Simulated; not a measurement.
SrMoO₄ in space group I4_1/a (No. 88; Sr on 4a, Mo on 4b, O on 16f), the unnamed program at the r²SCAN level (PAW). The conduction-band minimum lies at Γ, with 1 equivalent valley. Second derivatives d²E/dk² of the lowest band at one valley (eV·Å²), along Cartesian directions:

```json
[
 {"direction": "[100]", "d²E/dk²": "4.078"},
 {"direction": "[010]", "d²E/dk²": "4.078"},
 {"direction": "[001]", "d²E/dk²": "1.174"},
 {"direction": "[110]", "d²E/dk²": "4.077"},
 {"direction": "[101]", "d²E/dk²": "2.627"},
 {"direction": "[011]", "d²E/dk²": "2.627"}
]
```

Find the principal effective masses, the density-of-states mass and the conductivity mass.

Off-diagonal terms follow from H_xy = H[110] − (H_xx + H_yy)/2, and m*/mₑ = 7.620 eV·Å² over each eigenvalue: 1.9, 1.9, 6.5. One valley's DOS mass (m₁m₂m₃)^(1/3) = 2.8, conductivity mass 3/(Σ 1/mᵢ) = 2.5 mₑ.

What effective density of states Nc follows at 300 K for parabolic valleys?

Nc = 2.509e19 × 1 × (2.8)^(3/2) ≈ 1.2e20 cm⁻³.

The workflow started from a Materials Project entry (that database holds measured and hypothetical structures alike); the Crystallography Open Database files this formula in space group No. 88, but the cells were not matched. Whether it is the stable phase at ambient conditions was not checked. The r²SCAN relaxation kept the symmetry of its start; its stability against distortions is not shown here. No spin polarisation was allowed. No Hubbard U is applied. Scalar-relativistic: spin–orbit coupling is off unless named, which matters more the heavier the elements.

Potentials: the later of the program's two PAW sets.

Edges and masses are those of Kohn–Sham bands, whose gap is no quasiparticle gap.
